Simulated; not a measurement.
**Orbital-resolved density of states of CmBi**

```xyz
2
Lattice="0.0000 3.1640 3.1640 3.1640 0.0000 3.1640 3.1640 3.1640 0.0000" Properties=species:S:1:pos:R:3 pbc="T T T"
Cm    3.1640    3.1640    3.1640
Bi    0.0000    0.0000    0.0000
```

Atoms are numbered in the order listed.

The cell is COD entry 1527406, as deposited and not checked against the literature; nothing was relaxed.

Spin polarisation is left out, and whether a magnetic state lies lower isn't shown here. Semilocal functionals without U also describe localised f shells poorly.

Spin–orbit coupling is left out, though it moves levels of the heavy atoms by tenths of an eV or more.

Level of theory: DFT, PBE, all-electron LAPW, scalar-relativistic.

Numerical set-up: a Γ-centred 9×9×9 k mesh, Fermi–Dirac smearing of 0.03 eV, basis error target 0.25 meV/atom, no spin polarisation.

States per eV for one atom of each kind, in 0.4 eV bins named by their centres, from the Fermi level, projected on a minimal set of Löwdin-orthogonalised atomic shells; orbitals are real harmonics on the Cartesian axes, equal curves share a column, and empty bins are left out, as is all above 2.0 eV, near the top of the computed bands.

Cm1 5f:

```
# E all fz3 fxz2=fyz2 fz(x2-y2) fxyz fx(x2-3y2)=fy(3x2-y2)
-9.9 0.02 0.01 0.00 0.00 0.00 0.00
-3.5 0.01 0.00 0.00 0.00 0.00 0.00
-3.1 0.03 0.01 0.00 0.00 0.00 0.01
-2.7 0.05 0.01 0.01 0.01 0.00 0.01
-2.3 0.05 0.01 0.01 0.01 0.00 0.01
-1.9 0.03 0.01 0.00 0.00 0.00 0.01
-1.5 0.20 0.03 0.03 0.03 0.01 0.03
-1.1 1.33 0.28 0.20 0.16 0.01 0.23
-0.7 0.50 0.15 0.07 0.01 0.00 0.10
-0.3 5.05 0.39 0.69 0.88 1.25 0.57
0.1 24.67 3.47 3.53 3.57 3.54 3.51
0.5 1.91 0.38 0.28 0.21 0.13 0.32
0.9 0.43 0.10 0.06 0.04 0.01 0.08
1.3 0.12 0.03 0.02 0.01 0.00 0.02
1.7 0.08 0.01 0.01 0.01 0.01 0.01
```

Cm1 6d:

```
# E all dz2=dx2-y2 dxz=dyz=dxy
-10.3 0.11 0.05 0.00
-9.9 0.57 0.28 0.00
-3.9 0.03 0.00 0.01
-3.5 0.14 0.00 0.04
-3.1 0.28 0.03 0.08
-2.7 0.25 0.04 0.06
-2.3 0.14 0.03 0.03
-1.9 0.04 0.01 0.01
-1.5 0.87 0.20 0.15
-1.1 1.51 0.52 0.16
-0.7 0.08 0.02 0.02
-0.3 0.14 0.00 0.05
0.1 0.81 0.11 0.20
0.5 0.46 0.10 0.09
0.9 0.20 0.03 0.04
1.3 0.17 0.01 0.05
1.7 0.33 0.01 0.11
```

Bi2 6p:

```
# E all pz=px=py
-10.3 0.01 0.00
-9.9 0.02 0.01
-3.9 0.06 0.02
-3.5 0.34 0.11
-3.1 0.76 0.25
-2.7 0.86 0.29
-2.3 0.59 0.20
-1.9 0.25 0.08
-1.5 2.01 0.67
-1.1 3.05 1.02
-0.7 0.34 0.11
0.1 0.26 0.09
0.5 0.38 0.13
0.9 0.24 0.08
1.3 0.12 0.04
1.7 0.11 0.04
```

Cm1 7s:

```
# E all
-10.7 0.09
-10.3 0.16
-9.9 0.11
-3.9 0.02
-3.5 0.11
-3.1 0.23
-2.7 0.22
-2.3 0.12
-1.9 0.03
-1.5 0.02
-1.1 0.01
0.1 0.01
0.5 0.02
1.3 0.01
1.7 0.02
```

Bi2 6s:

```
# E all
-11.1 0.01
-10.7 0.19
-10.3 0.77
-9.9 2.74
-9.5 0.06
-3.5 0.01
-3.1 0.03
-2.7 0.03
-2.3 0.02
-1.9 0.01
-1.5 0.02
-1.1 0.01
0.1 0.01
0.5 0.01
1.7 0.01
```

Timing: the run behind this (2 atoms in its input) needed 27 s on one thread of Arm Neoverse V2, with a peak memory of 0.46 GiB. Command: `dft run input.yaml --threads 1 --pin off --max-ram 3072MiB --backend cpu --events-out ev --progress --plain --runs-dir out`. The host was shared with other jobs. The program was a development build.
